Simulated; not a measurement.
A plane-wave DFT run (scalar-relativistic PAW potentials unless the input names others): input and command.

```yaml
crystal:
  lattice:
    - [7.3557151306, 0.0, 0.0]
    - [0.0, 7.760889181, 0.0]
    - [0.0, 0.0, 4.6663005442]
  atoms:
    - { symbol: Sn, position: [0.0, 0.0, 0.0] }
    - { symbol: Sn, position: [0.5, 0.5, 0.5] }
    - { symbol: I, position: [0.2566932743, 0.3366274356, 0.0] }
    - { symbol: I, position: [0.7433067257, 0.6633725644, 0.0] }
    - { symbol: I, position: [0.7566932743, 0.1633725644, 0.5] }
    - { symbol: I, position: [0.2433067257, 0.8366274356, 0.5] }
basis:
  ecutwfc: 420
kpoints:
  mp_grid: { grid: [4, 4, 6] }
hamiltonian:
  xc: pbe
scf:
  occupations: { method: gaussian, width: 0.02 }
  mixing: { algorithm: anderson, beta: 0.2 }
  initial_density: { chi_scale: 0.0 }
output:
  forces: true
  eigenvalues: true
  stress: true
```

```bash
dft run input.yaml --threads 1 --pin off --max-ram 2560MiB --backend cpu --events-out ev --progress --plain --runs-dir out
```

Abridged log:
```
Pseudopotentials: kind: paw
Pseudopotential: Sn, paw, valence charge 14, recommended cutoff 420 eV (normal)
Pseudopotential: I, paw, valence charge 17, recommended cutoff 420 eV (normal)
Functional definition: PBE
Crystal: 6 atoms, lattice volume = 266.385 Å³
Basis set: ecut = 420 eV, 5199 PW (Γ), exchange–correlation on 100×108×64 points (8 copies of the dense FFT grid, shifted against one another)
Bands: 58, of which v1, the nominal top of the filled ones, is band 48 counted from 1 (47 counted from 0)
Symmetry: 8 space group operations
Space group: Pnnm (ITA 58), of the structure as read, at distance tolerance 6.4e-5 Å
k-points: 36 of 96
Initial density: superposition of atomic densities (chi_scale 0, normalization cell)
Initial wavefunctions: pseudopotential atomic-orbital guess
Functional: x = pbe(κ = 0.804, μ = 0.21951497), c = pbe(β = 0.06672455)
SCF iter   1: F=—  HF=-42103.451504 eV  |F-HF|=—  |Δ(HF+E_count)|=         —  Δρ=1.36e-2  dr2=1.47e0  ethr=3.10e-3  ⟨swp⟩=8.7  Hψ=8967  notcnv=0
SCF iter   2: F=—  HF=-42103.259055 eV  |F-HF|=—  |Δ(HF+E_count)|=   1.92e-1  Δρ=1.08e-2  dr2=8.87e-1  ethr=1.53e-3  ⟨swp⟩=1.7  Hψ=2499  notcnv=0  defer=80  κ⁻¹=1.0e0(r=1)
SCF iter   3: F=—  HF=-42103.018036 eV  |F-HF|=—  |Δ(HF+E_count)|=   2.41e-1  Δρ=3.64e-3  dr2=3.45e-2  ethr=9.24e-4  ⟨swp⟩=3.2  Hψ=2952  notcnv=0  defer=65  κ⁻¹=1.5e-4(r=2)
automatic band count: iteration 3 solves 56 bands in place of 58: the levels show a gap, and the empty bands left out lie too high to hold charge; the band table lists the bands solved (type scf.n_extra_bands for more)
SCF iter   4: F=—  HF=-42103.016528 eV  |F-HF|=—  |Δ(HF+E_count)|=   1.51e-3  Δρ=2.61e-3  dr2=1.86e-2  ethr=3.60e-5  ⟨swp⟩=4.0  Hψ=3751  notcnv=0  defer=81  κ⁻¹=1.3e-4(r=3)
SCF iter   5: F=—  HF=-42103.021382 eV  |F-HF|=—  |Δ(HF+E_count)|=   4.85e-3  Δρ=7.81e-4  dr2=1.10e-3  ethr=1.93e-5  ⟨swp⟩=2.9  Hψ=3856  notcnv=0  defer=45  κ⁻¹=5.1e-6(r=4)
automatic band count: iteration 5 solves 55 bands in place of 56: the levels show a gap, and the empty bands left out lie too high to hold charge; the band table lists the bands solved (type scf.n_extra_bands for more)
SCF iter   6: F=—  HF=-42103.021291 eV  |F-HF|=—  |Δ(HF+E_count)|=   9.10e-5  Δρ=2.64e-4  dr2=2.81e-4  ethr=1.15e-6  ⟨swp⟩=2.0  Hψ=3870  notcnv=0  defer=45  κ⁻¹=6.6e-7(r=5)
SCF iter   7: F=—  HF=-42103.021387 eV  |F-HF|=—  |Δ(HF+E_count)|=   9.64e-5  Δρ=1.70e-4  dr2=8.02e-5  ethr=2.93e-7  ⟨swp⟩=2.0  Hψ=2433  notcnv=0  defer=45  κ⁻¹=4.7e-7(r=6)
SCF iter   8: F=—  HF=-42103.021439 eV  |F-HF|=—  |Δ(HF+E_count)|=   5.17e-5  Δρ=3.84e-5  dr2=4.04e-6  ethr=8.35e-8  ⟨swp⟩=2.0  Hψ=2583  notcnv=0  defer=45  κ⁻¹=5.8e-9(r=7)
SCF iter   9: F=—  HF=-42103.021444 eV  |F-HF|=—  |Δ(HF+E_count)|=   5.16e-6  Δρ=3.07e-5  dr2=2.21e-6  ethr=4.21e-9  ⟨swp⟩=2.0  Hψ=2835  notcnv=0  defer=45  κ⁻¹=1.2e-8(r=7)
SCF iter  10: F=—  HF=-42103.021445 eV  |F-HF|=—  |Δ(HF+E_count)|=   1.32e-6  Δρ=9.77e-6  dr2=1.48e-7  ethr=2.30e-9  ⟨swp⟩=2.0  Hψ=3663  notcnv=0  defer=45  κ⁻¹=3.0e-8(r=7)
SCF iter  11: F=—  HF=-42103.021445 eV  |F-HF|=—  |Δ(HF+E_count)|=   6.15e-8  Δρ=5.52e-6  dr2=9.78e-8  ethr=1.04e-10  ⟨swp⟩=13.7  Hψ=8446  notcnv=0  κ⁻¹=4.0e-8(r=7)
SCF iter  12: F=-42103.021445 eV  HF=-42103.021445 eV  |F-HF|=2.79e-8  |Δ(HF+E_count)|=   1.44e-8  Δρ=2.46e-6  dr2=2.11e-8  ethr=1.02e-10  ⟨swp⟩=4.4  Hψ=6345  notcnv=0
SCF 1 converged in 12 iterations: F = -42103.021445 eV  dr2 = 2.11e-8
SCF converged after 12 iterations
Stability not checked: this state was not tested for a lower state beside it, because the mixer in use, unlike msr1, does not test its closes by its own steps (another_mixer; see scf.mixing.algorithm and scf.lower_state_search)
Free energy (F): -42103.021445 eV
Harris-Foulkes:  -42103.021445 eV  (|F-HF|=2.79e-8)
Internal energy: -42103.021445 eV  (E = F + TS)
E sigma→0 (E₀):  -42103.021445 eV
Fermi energy:    5.240717 eV
--- Forces (eV/Å), atoms counted from 1 ---
  atom   1  Sn     0.00000000     0.00000000     0.00000000
  atom   2  Sn     0.00000000     0.00000000     0.00000000
  atom   3  I      0.00234460     0.00176633     0.00000000
  atom   4  I     -0.00234460    -0.00176633     0.00000000
  atom   5  I      0.00234460    -0.00176633     0.00000000
  atom   6  I     -0.00234460     0.00176633     0.00000000
--- Stress (GPa, compression-positive) ---
        0.014845       0.000000       0.000000
        0.000000       0.014432       0.000000
        0.000000       0.000000       0.006896
  P = ⅓ Tr σ = 0.0121 GPa (0.121 kbar)
```

Apart from outputs, empty bands and the relaxation, which only the reference makes, the input differs from a reference run on usual settings in scf.mixing.algorithm: not typed → "anderson"; scf.mixing.beta: not typed → 0.2; scf.initial_density.chi_scale: not typed → 0.0. The reference, at the same geometry, ended its own course with pressure 0.01 GPa, largest force 0.003 eV/Å, gap on the mesh 1.33 eV. This run converged in 12 SCF iterations with an energy at zero smearing within 0.01 meV/atom of the reference's, pressure 0.01 GPa, largest force 0.003 eV/Å, gap on the mesh 1.33 eV.

It took 37 s on 1 thread of Intel(R) Xeon(R) Platinum 8488C (Sapphire Rapids) (shared host), peak memory 0.71 GiB.